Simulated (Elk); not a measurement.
An Elk run on NbTc with settings drawn from a wide range, so not all are converged; totals and levels move with the basis, and no second program has checked them. Computed with Elk 11.2.3 with local patches, DFT, LDA (Perdew-Zunger), all-electron APW+lo, Dirac cores, scalar-relativistic bands. Elk's input is in atomic units.

Command: `OMP_NUM_THREADS=1 elk` The run took about 44 s on 1 thread of a shared machine.

```
tasks
  0
  110
  115

xctype
  2

rgkmax
  9

gmaxvr
  16

lmaxapw
  8

lmaxo
  8

lmaxi
  2

nrmtscf
  2

nempty
  6

epspot
  1e-07

epsengy
  0.0001

maxscl
  100

swidth
  0.004

stype
  1

lradstp
  4

mixtype
  3

hmaxvr
  4

tforce
  .false.

sppath
  './'

avec
  2.99075371766 -4.31417893054 0.00000000000
  2.99075371766 4.31417893054 0.00000000000
  0.00000000000 0.00000000000 8.28615501759

atoms
  2
  'Nb.in'
  1
  0.000000000000 0.000000000000 0.000000000000   0.000 0.000 0.000
  'Tc.in'
  1
  0.500000000000 0.500000000000 0.500000000000   0.000 0.000 0.000

ngridk
  8 8 5
```

Muffin-tin radii in the species files: Tc 1.90, Nb 1.90 bohr.

The cell is the one relaxed in the Materials Project (mp-1220323), not relaxed further here; entries there can be hypothetical. The listed cell was then made from it by scaling, straining or moving an atom.

INFO.OUT:

```
┌─────────────────────────┐
│ Elk code version 11.2.3 │
└─────────────────────────┘

All units are atomic (Hartree, Bohr, etc.)

┌─────────────────────────────────────────────────┐
│ Ground-state run starting from atomic densities │
└─────────────────────────────────────────────────┘

Lattice vectors :
   2.990753718      -4.314178931       0.000000000
   2.990753718       4.314178931       0.000000000
   0.000000000       0.000000000       8.286155018

Reciprocal lattice vectors :
   1.050435091     -0.7282017515       0.000000000
   1.050435091      0.7282017515      -0.000000000
  -0.000000000       0.000000000      0.7582751341

Unit cell volume      :    213.8266610
Brillouin zone volume :    1.160052784

Muffin-tin inner radius fraction :   0.1000000000E-01

Nuclei treated as point charges

Species : 1 (Nb)
 parameters loaded from : Nb.in
 name : niobium
 nuclear charge    :   -41.00000000
 electronic charge :    41.00000000
 atomic mass :    169357.9704
 muffin-tin radius :    1.900000000
 number of radial points in muffin-tin :   1197
 inner part over the whole radius :   0.9678953028E-02
 number on inner part of muffin-tin    :    857
 approximate nuclear radius :   0.8268951942E-04
 number of mesh points to nuclear radius :    461
 atomic positions (lattice), magnetic fields (Cartesian) :
  1 :   0.00000000  0.00000000  0.00000000    0.00000000  0.00000000  0.00000000

Species : 2 (Tc)
 parameters loaded from : Tc.in
 name : technetium
 nuclear charge    :   -43.00000000
 electronic charge :    43.00000000
 atomic mass :    178643.0716
 muffin-tin radius :    1.900000000
 number of radial points in muffin-tin :   1197
 inner part over the whole radius :   0.9613643616E-02
 number on inner part of muffin-tin    :    857
 approximate nuclear radius :   0.8398520868E-04
 number of mesh points to nuclear radius :    463
 atomic positions (lattice), magnetic fields (Cartesian) :
  1 :   0.50000000  0.50000000  0.50000000    0.00000000  0.00000000  0.00000000

Total number of atoms per unit cell :    2
Total muffin-tin volume :    57.46182403
 ratio of muffin-tin to unit cell volume :   0.2687308672

Spin treatment :
 spin-unpolarised

Number of Bravais lattice symmetries :    8
Number of crystal symmetries         :    8
Crystal has inversion symmetry
Real symmetric eigensolver will be used

k-point grid :      8     8     5
k-point offset :    0.000000000       0.000000000       0.000000000
k-point set is reduced with full crystal symmetry group
Total number of k-points :       63

Muffin-tin radius times maximum |G+k| :    9.000000000
 using average radius
Maximum |G+k| for APW functions       :    4.736842105
Maximum (1/2)|G+k|²                   :    11.21883657
Maximum |G| for potential and density :    16.00000000
Constant for pseudocharge density :    8
 order of it for each species :   15  15
 order of it for pair densities of each species (exact exchange by exxq0 0: 17) :   15  15
Radial integration step length :    4

G-vector grid sizes :     27    27    45
Number of G-vectors :    14749

Maximum angular momentum used for
 APW functions            :    8
 outer part of muffin-tin :    8
 inner part of muffin-tin :    2

Total nuclear charge    :   -84.00000000
Total core charge       :    56.00000000
Total valence charge    :    28.00000000
Total excess charge     :    0.000000000
Total electronic charge :    84.00000000

Effective Wigner radius, rₛ :   0.8470284278

Number of empty states         :     12
Total number of valence states :     27
Total number of core states    :     56

Third-order local-orbitals added for an l without core states : T
Total number of local-orbitals :     36

Exchange-correlation functional :      2     0     0
 Perdew-Zunger/Ceperley-Alder, Phys. Rev. B 23, 5048 (1981)
 gradient requirement :    0
 local density approximation (LDA)

Smearing type :    1
 Methfessel-Paxton order 1, Phys. Rev. B 40, 3616 (1989)
Smearing width :   0.4000000000E-02
Effective electronic temperature (K) :    1263.100099

Mixing type :    3
 Broyden mixing, J. Phys. A: Math. Gen. 17, L317 (1984)

Kohn-Sham potential initialised from atomic data

┌──────────────────────────────┐
│ Self-consistent loop started │
└──────────────────────────────┘

┌─────────────────┐
│ Loop number : 1 │
└─────────────────┘

Energies :
 Fermi                       :     0.45387220293697
 sum of occupied eigenvalues :     -4801.3541478678
 electron kinetic            :      8385.7270295223
 core electron kinetic       :      8197.7817520496
 Coulomb                     :     -16247.154811553
 Coulomb potential           :     -12875.129611133
 nuclear-nuclear             :     -1073.6283857771
 electron-nuclear            :     -17489.764887041
 Hartree                     :      2316.2384612646
 Madelung                    :     -9809.5900059863
 xc potential                :     -311.95156625665
 exchange                    :     -231.18868909142
 correlation                 :     -7.8089710866268
 total energy                :     -8100.4254422088

Density of states at Fermi energy :    32.67938930
 (states/Hartree/unit cell)

Estimated indirect band gap :   0.2682092428E-02
 from k-point 6 to k-point 43
Estimated direct band gap   :   0.8847573682E-02
 at k-point 53

Charges :
 core                        :    56.00000000
 valence                     :    28.00000000
 interstitial                :    8.268140968
 muffin-tins (core leakage)
  species : 1 (Nb)
   atom 1                    :    37.00592489     (  0.1990226982E-03)
  species : 2 (Tc)
   atom 1                    :    38.72593414     (  0.4093525169E-04)
 total in muffin-tins        :    75.73185903
 total calculated charge     :    83.99983674
 total charge                :    84.00000000
 error                       :   0.1632553884E-03

┌─────────────────┐
│ Loop number : 2 │
└─────────────────┘

Energies :
 Fermi                       :     0.45501210299595
 sum of occupied eigenvalues :     -4801.3821712505
 electron kinetic            :      8385.9429639510
 core electron kinetic       :      8197.8926708825
 Coulomb                     :     -16247.356922003
 Coulomb potential           :     -12874.995238184
 nuclear-nuclear             :     -1073.6283857771
 electron-nuclear            :     -17490.309961097
 Hartree                     :      2316.5814248718
 Madelung                    :     -9809.8593029105
 xc potential                :     -312.32989701715
 exchange                    :     -231.20184866068
 correlation                 :     -7.8093474692493
 total energy                :     -8100.4251541816

Density of states at Fermi energy :    32.70249386
 (states/Hartree/unit cell)

Estimated indirect band gap :   0.2062994746E-02
 from k-point 2 to k-point 43
Estimated direct band gap   :   0.9455157859E-02
 at k-point 53

Charges :
 core                        :    56.00000000
 valence                     :    28.00000000
 interstitial                :    8.252832042
 muffin-tins (core leakage)
  species : 1 (Nb)
   atom 1                    :    36.99682158     (  0.1988719680E-03)
  species : 2 (Tc)
   atom 1                    :    38.75034637     (  0.4086898074E-04)
 total in muffin-tins        :    75.74716796
 total calculated charge     :    83.99983697
 total charge                :    84.00000000
 error                       :   0.1630297224E-03

RMS change in Kohn-Sham potential (target) :   0.1498413345     (  0.1000000000E-06)
Absolute change in total energy (target)   :   0.2880271959E-03 (  0.1000000000E-03)

[... loops left out ...]

┌──────────────────┐
│ Loop number : 17 │
└──────────────────┘

Energies :
 Fermi                       :     0.61686765363597
 sum of occupied eigenvalues :     -4792.5990996092
 electron kinetic            :      8394.8786853328
 core electron kinetic       :      8198.5259654830
 Coulomb                     :     -16254.214695075
 Coulomb potential           :     -12870.002324219
 nuclear-nuclear             :     -1073.6283857771
 electron-nuclear            :     -17509.315879269
 Hartree                     :      2328.7295699709
 Madelung                    :     -9819.2135329651
 xc potential                :     -317.47546072266
 exchange                    :     -231.67813296917
 correlation                 :     -7.8233019741995
 total energy                :     -8098.8374446854

Density of states at Fermi energy :    41.28106361
 (states/Hartree/unit cell)

Estimated indirect band gap :   0.1608496151E-02
 from k-point 53 to k-point 12
Estimated direct band gap   :   0.1023284995E-01
 at k-point 6

Charges :
 core                        :    56.00000000
 valence                     :    28.00000000
 interstitial                :    7.683546762
 muffin-tins (core leakage)
  species : 1 (Nb)
   atom 1                    :    37.07571991     (  0.1898939445E-03)
  species : 2 (Tc)
   atom 1                    :    39.24073333     (  0.3885446508E-04)
 total in muffin-tins        :    76.31645324
 total calculated charge     :    83.99984863
 total charge                :    84.00000000
 error                       :   0.1513707669E-03

RMS change in Kohn-Sham potential (target) :   0.5616044161E-07 (  0.1000000000E-06)
Absolute change in total energy (target)   :   0.7456953426E-05 (  0.1000000000E-03)

Convergence targets achieved

┌──────────────────┐
│ Loop number : 18 │
└──────────────────┘

Energies :
 Fermi                       :     0.61686764400473
 sum of occupied eigenvalues :     -4792.5990999120
 electron kinetic            :      8394.8786850514
 core electron kinetic       :      8198.5259649881
 Coulomb                     :     -16254.214695106
 Coulomb potential           :     -12870.002323749
 nuclear-nuclear             :     -1073.6283857771
 electron-nuclear            :     -17509.315879884
 Hartree                     :      2328.7295705547
 Madelung                    :     -9819.2135332313
 xc potential                :     -317.47546121408
 exchange                    :     -231.67813298425
 correlation                 :     -7.8233019751226
 total energy                :     -8098.8374450139

Density of states at Fermi energy :    41.28100379
 (states/Hartree/unit cell)

Estimated indirect band gap :   0.1608493313E-02
 from k-point 53 to k-point 12
Estimated direct band gap   :   0.1023285319E-01
 at k-point 6

Charges :
 core                        :    56.00000000
 valence                     :    28.00000000
 interstitial                :    7.683546700
 muffin-tins (core leakage)
  species : 1 (Nb)
   atom 1                    :    37.07571988     (  0.1898939469E-03)
  species : 2 (Tc)
   atom 1                    :    39.24073342     (  0.3885446512E-04)
 total in muffin-tins        :    76.31645330
 total calculated charge     :    83.99984863
 total charge                :    84.00000000
 error                       :   0.1513707679E-03

┌──────────────────────────────┐
│ Self-consistent loop stopped │
└──────────────────────────────┘

Warning : core states of species 1 leak from the muffin-tin :   0.1898939469E-03

Warning : the occupied levels lie far from the species files' linearisation energy :   0.3652894369

Wrote STATE.OUT
```

Elk prints its gap estimates for metals too, where they mean nothing.
